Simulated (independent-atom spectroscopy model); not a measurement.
Simulated characterisation of ErGa₃

Density 8.371 g/cm³ (from a cell in the Crystallography Open Database); formula mass 376 g/mol; mass fractions Er 44.4 %, Ga 55.6 %.

**Photon attenuation.** Computed as the mass-weighted sum of elemental attenuation coefficients from the Elam tables.

| hν (keV) | μ/ρ (cm²/g) | half-value layer (mm) | photo (%) | coherent (%) | incoherent (%) |
| --- | --- | --- | --- | --- | --- |
| 6.97 | 134.7 | 0.00615 | 97.2 | 2.7 | 0.0 |
| 8.048 | 92.67 | 0.00894 | 96.4 | 3.5 | 0.1 |
| 10 | 158.0 | 0.00524 | 98.3 | 1.7 | 0.0 |
| 20 | 44.95 | 0.0184 | 97.2 | 2.6 | 0.2 |
| 30 | 15.03 | 0.0551 | 94.8 | 4.5 | 0.7 |
| 80 | 3.369 | 0.246 | 92.3 | 4.2 | 3.5 |
| 300 | 0.1834 | 4.51 | 44.5 | 7.1 | 48.4 |
| 437 | 0.1146 | 7.23 | 26.7 | 5.6 | 67.7 |
| 468 | 0.1069 | 7.75 | 24.1 | 5.2 | 70.7 |
| 511 | 0.09844 | 8.41 | 21.1 | 4.8 | 74.1 |

**Photoelectron survey.** Simulated survey. Each area is atoms × Dirac-Hartree-Slater cross section × dipole angular factor (unpolarised light) × TPP-2M mean free path, with flat transmission and tabulated elemental binding energies, so there are no chemical shifts. The TPP-2M gap parameter is set to 0, which shortens the paths if the solid is an insulator. At this photon energy non-dipole terms are ignored and TPP-2M is extrapolated. Listed are full shells bound by more than 14 eV, with kinetic energy above 150 eV and area above 1 % of the strongest (a doublet is listed only if both partners pass the cuts on binding and kinetic energy, and then whole if its stronger partner passes 1 %); Auger lines and the 2s levels of N, O and F are left out, and shallow levels are bands in real solids.

Conditions: photon energy 9251.7 eV, 54.7° between source and analyser.

```
binding energy (eV)  assignment  relative intensity
               24.7    Er 5p3/2                 3.1
               31.4    Er 5p1/2                 1.9
               50.6       Er 5s                 2.5
              100.0    Ga 3p3/2                 8.4
              103.5    Ga 3p1/2                 4.6
              159.5       Ga 3s                16.7
              167.6       Er 4d                18.9
              320.2    Er 4p3/2                23.9
              366.2    Er 4p1/2                14.3
              449.8       Er 4s                14.7
             1116.4    Ga 2p3/2                57.6
             1143.2    Ga 2p1/2                31.6
             1299.0       Ga 2s               100.0
             1409.0    Er 3d5/2                49.7
             1453.0    Er 3d3/2                37.2
             1812.0    Er 3p3/2                95.1
             2006.0    Er 3p1/2                54.8
             2206.0       Er 3s                48.8
```

**Electron-excited X-ray lines.** Line intensities are computed for a thin foil, without absorption or detector efficiency. Only a fixed set of main lines is modelled (Kα, Kβ; from Sc Lℓ, Lη, Lα, Lβ1-4,6,15, Lγ1-3; from Gd Mα and Mβ, which are rough), and Siegbahn partners within 80 eV are merged at their weighted mean. Lines under 0.5 % are left out.

Conditions: 200 keV beam, spectrum up to 10 keV.

| energy (keV) | assignment | relative intensity |
| --- | --- | --- |
| 0.957 | Ga Lℓ | 5.2 |
| 0.984 | Ga Lη | 2.2 |
| 1.098 | Ga Lα1,2 | 100.0 |
| 1.125 | Ga Lβ1 | 45.5 |
| 1.193 | Ga Lβ3,4 | 5.6 |
| 1.405 | Er Mα1,2 | 41.1 |
| 1.449 | Er Mβ | 14.1 |
| 6.151 | Er Lℓ | 1.5 |
| 6.944 | Er Lα1,2 | 33.6 |
| 7.745 | Er Lβ4 | 2.8 |
| 7.811 | Er Lβ1 | 14.7 |
| 7.939 | Er Lβ3 | 3.8 |
| 8.189 | Er Lβ2,15 | 5.7 |
| 9.088 | Er Lγ1 | 2.6 |
| 9.243 | Ga Kα1,2 | 92.1 |
| 9.412 | Er Lγ2,3 | 1.6 |

**X-ray optical constants.** With n = 1 − δ + iβ, δ and β are computed by summing Henke factors over the formula unit; they are rough near edges. The attenuation length counts photoabsorption alone, and no critical angle is given where β exceeds 0.3 δ.

| hν (eV) | δ | β | attenuation length (μm) | critical angle (°) |
| --- | --- | --- | --- | --- |
| 183.3 | 1.455e-02 | 1.660e-02 | 0.0324 | – |
| 274 | 9.292e-03 | 6.974e-03 | 0.0516 | – |
| 376 | 5.952e-03 | 3.245e-03 | 0.0809 | – |
| 929.7 | 1.050e-03 | 2.325e-04 | 0.457 | 2.63 |
| 1253.6 | 5.479e-04 | 3.111e-04 | 0.253 | – |
| 1486.7 | 4.656e-04 | 3.204e-04 | 0.207 | – |
| 1740 | 4.063e-04 | 1.864e-04 | 0.304 | – |
| 1890 | 3.600e-04 | 1.512e-04 | 0.345 | – |
| 5414.7 | 4.884e-05 | 3.919e-06 | 4.65 | 0.566 |
| 10000 | 1.353e-05 | 1.276e-06 | 7.73 | 0.298 |

The total electron density is 2.16 per Å³.
